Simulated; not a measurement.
**Formation energy of ThNiGe (BaPtSb-type structure)**

Level of theory: DFT, PBEsol, scalar-relativistic, collinear spin; plane waves to 420 eV with PAW datasets, 8×8×8 k-mesh, Gaussian smearing of 0.05 eV. The datasets are the program's generated set soft_2.

The cell came from substitution into a structure type; whether the compound takes it is for experiment to say.

The structure is hexagonal, space group P-6m2 (No. 187). Conventional cell: a = 4.132 Å, b = 4.132 Å, c = 3.947 Å, α = 90.00°, β = 90.00°, γ = 120.00°. Around Th (site symmetry -6m2) lie 6 Ni at 3.10 Å and 6 Ge at 3.10 Å. Around Ni (site symmetry -6m2) lie 3 Ge at 2.39 Å. Ge (site symmetry -6m2) is surrounded by 3 Ni at 2.39 Å. (Neighbours are counted to 15 % beyond the shortest distance.)

The elements were computed in their standard states with the same datasets, cutoff and functional (metals past bismuth relaxed, though not below 94.5 % of their measured volumes, the rest of the way estimated from pressure and bulk modulus). Absolute energies hang on the potentials; compare differences alone.

Energy of the relaxed cell (3 atoms, smearing extrapolated to zero): -23116.948 eV. Elements, in eV/atom: Th -13056.138, Ni -5804.974, Ge -4253.497.

What is the formation energy?

[-23116.948 − (1 × -13056.138 + 1 × -5804.974 + 1 × -4253.497)] / 3 = -0.78 eV/atom, or -75 kJ per mole of atoms.

The value is for 0 K, without zero-point energy. A negative value shows stability against the elements alone, not against other compounds or structures.

No spin–orbit coupling, a notable omission for heavy elements. The starting moments died out; a magnetic state reached from other starts isn't excluded.

The run behind this (3 atoms in its input, 2 SCF iterations) took 15 s on 4 threads (processor not recorded). The program was a development build.
